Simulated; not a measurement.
### Question
Al2Au (fluorite or antifluorite type, Fm-3m) is relaxed with the unnamed program at the PBE level (PAW). What lattice parameters of the conventional cell result?

### Answer
a = 6.061 Å.

The PBE relaxation kept the symmetry of its start. Scalar-relativistic: spin–orbit coupling is off unless named, which matters more the heavier the elements.

Potentials: the later of the program's two PAW sets.
